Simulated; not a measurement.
## Screening candidate structures of InP

The calculation used an electronic-structure code, DFT PBE, scalar-relativistic, plane waves, PAW. Each cell gets a short relaxation within its symmetry: 420 eV, a coarse mesh through Γ, smearing of 0.2 eV, at most 16 steps to 0.08 eV/Å and 0.8 GPa. No spin polarisation. Energies are free energies per atom, good to about 0.1 eV/atom between metallic cells, end volumes are rough, and groups of ends are read at 0.1 Å.

The candidates are structure types from databases with the species swapped and random cells on Wyckoff sites, with guessed sizes.

```
 #              made from                sites  V start (Å³/atom)
 1       HfB cell (Fm-3m)          In 4b; P 4a               20.5
 2       MgSn cell (Pmmn)          In 2b; P 2a               24.4
 3  random sites (P6/mmm)          In 1a; P 1b               26.0
 4   random sites (P-3m1)      In 1a, 1b; P 2d               23.9
 5    random sites (P4mm)  In 2c, 1a; P 1a, 2c               27.1
 6    random sites (C2/m)          In 2d; P 2c               25.0
 7      MoOs cell (P-6m2)          In 1f; P 1c               20.9
 8  random sites (I4/mmm)  In 4c, 2b; P 4e, 2a               23.7
 9    random sites (Immm)  In 4f, 2a; P 4e, 2d               24.6
10    random sites (Immm)          In 2a; P 2d               23.0
11        TlF cell (Fmmm)          In 4a; P 4b               22.5
12       AgPt cell (R-3m)          In 3a; P 3b               20.0
13     HfAg cell (P4/nmm)          In 2c; P 2c               21.9
14    random sites (Imm2)          In 2a; P 2a               24.1
15    random sites (Amm2)          In 2a; P 2a               25.4
16     TiAl cell (P4/mmm)          In 1a; P 1d               24.9
17    random sites (Imm2)          In 2a; P 2a               27.0
18      AgPd cell (P-6m2)          In 1b; P 1e               20.7
19      TbRh cell (Pm-3m)          In 1b; P 1a               22.9
20      AlFe cell (Pm-3m)          In 1a; P 1b               20.8
21   random sites (P-6m2)      In 3k; P 2i, 1e               25.6
22      VRh cell (P4/mmm)          In 1d; P 1a               22.3
23    random sites (P6mm)      In 1a, 1a; P 2b               22.9
24   TePd cell (P6_3/mmc)          In 2c; P 2a               19.5
25       GeSe cell (Pnma)          In 4c; P 4c               21.6
26      random sites (P1)  In 1a, 1a; P 1a, 1a               24.6
27     random sites (P-1)      In 2i; P 1h, 1d               25.4
28      AgPd cell (P-6m2)          In 1e; P 1b               20.7
29      random sites (P2)      In 1b, 1a; P 2e               26.0
30  random sites (P6/mmm)          In 1b; P 1a               24.3
31    random sites (P4mm)          In 1b; P 1b               22.4
32       PbSe cell (Cmcm)          In 4c; P 4c               22.6
33    random sites (Immm)          In 2c; P 2a               25.6
34    random sites (P6mm)          In 1a; P 1a               24.4
35  random sites (P4/mmm)          In 1b; P 1c               25.4
36      HoSe cell (Fm-3m)          In 4a; P 4b               19.7
37  random sites (P6/mmm)  In 2e, 1b; P 2c, 1a               27.7
```

Q: Rank the ends, and say which starts fall together.

A: The lowest end has space group Fm-3m (No. 225) and 21.3 Å³/atom; candidates 1, 2, 6, 10, 11, 12, 14, 17, 33 and 36 all fall into it. Stopped early on the way there: 27. The lowest start before relaxing, candidate 1, is one of them. 3 other ends lie within 0.1 eV/atom of it, so the top isn't resolved yet.

| # | E start (eV/atom) | E end (eV/atom) | end group | V end (Å³/atom) | finished | same end as |
| --- | --- | --- | --- | --- | --- | --- |
| 14 | 0.76 | 0.00 | Fm-3m | 21.3 | yes | - |
| 1 | 0.01 | 0.00 | Fm-3m | 21.3 | yes | 14 |
| 11 | 0.08 | 0.00 | Fm-3m | 21.4 | yes | 14 |
| 36 | 0.03 | 0.00 | Fm-3m | 21.4 | yes | 14 |
| 6 | 0.99 | 0.00 | Immm | 21.2 | yes | 14 |
| 10 | 0.81 | 0.01 | Fm-3m | 21.3 | yes | 14 |
| 12 | 0.61 | 0.01 | Fm-3m | 21.3 | yes | 14 |
| 33 | 0.32 | 0.01 | Fm-3m | 21.3 | yes | 14 |
| 17 | 2.34 | 0.01 | Fm-3m | 21.2 | yes | 14 |
| 27 | 0.78 | 0.01 | R-3m | 21.1 | stopped early | 14 |
| 2 | 0.51 | 0.04 | Immm | 21.3 | yes | 14 |
| 25 | 0.41 | 0.06 | I4/mmm | 21.4 | yes | - |
| 4 | 0.16 | 0.07 | P6_3/mmc | 21.6 | yes | - |
| 29 | 3.33 | 0.09 | P2 | 26.6 | yes | - |
| 18 | 0.58 | 0.13 | P-6m2 | 22.7 | yes | - |
| 28 | 0.58 | 0.13 | P-6m2 | 22.7 | yes | 18 |
| 7 | 0.57 | 0.13 | P-6m2 | 22.7 | yes | 18 |
| 24 | 0.24 | 0.14 | P6_3/mmc | 22.5 | yes | - |
| 32 | 0.25 | 0.14 | Cmcm | 22.7 | yes | - |
| 26 | 3.55 | 0.17 | P1 | 29.1 | stopped early | - |
| 13 | 0.43 | 0.20 | P4/nmm | 21.9 | yes | - |
| 35 | 0.63 | 0.26 | P4/mmm | 20.3 | yes | - |
| 16 | 0.60 | 0.26 | P4/mmm | 20.1 | yes | 35 |
| 22 | 0.46 | 0.32 | P4/mmm | 20.4 | yes | - |
| 23 | 4.30 | 0.35 | P6/mmm | 28.5 | yes | - |
| 19 | 0.41 | 0.36 | Pm-3m | 20.2 | yes | - |
| 20 | 0.36 | 0.36 | Pm-3m | 20.2 | yes | 19 |
| 5 | 0.70 | 0.37 | P4/mmm | 26.8 | yes | - |
| 31 | 0.98 | 0.39 | P4/mmm | 22.0 | yes | - |
| 15 | 1.45 | 0.39 | P4/mmm | 23.3 | yes | - |
| 9 | 4.83 | 0.40 | Immm | 20.2 | stopped early | - |
| 34 | 0.66 | 0.45 | P6/mmm | 21.4 | yes | - |
| 30 | 4.18 | 0.47 | P6/mmm | 21.1 | yes | 34 |
| 3 | 2.52 | 0.47 | P6/mmm | 21.2 | yes | 34 |
| 21 | 1.67 | 0.49 | P6/mmm | 37.4 | yes | - |
| 8 | 1.80 | 0.50 | I4/mmm | 29.4 | yes | - |
| 37 | 2.51 | 0.58 | P6/mmm | 30.7 | yes | - |

Energies count from the lowest end; groups are read at 0.1 Å. Cells stopped early, at the step cap or the time limit, are upper bounds. Ends are matched loosely, so a merged end can be a slightly distorted copy, and ends listed apart can be strained forms of one structure.

The runs shown took about 24 CPU minutes on Arm Neoverse V1, a shared host. Some types were kept out of the candidates beforehand, so the set may lack a known form.
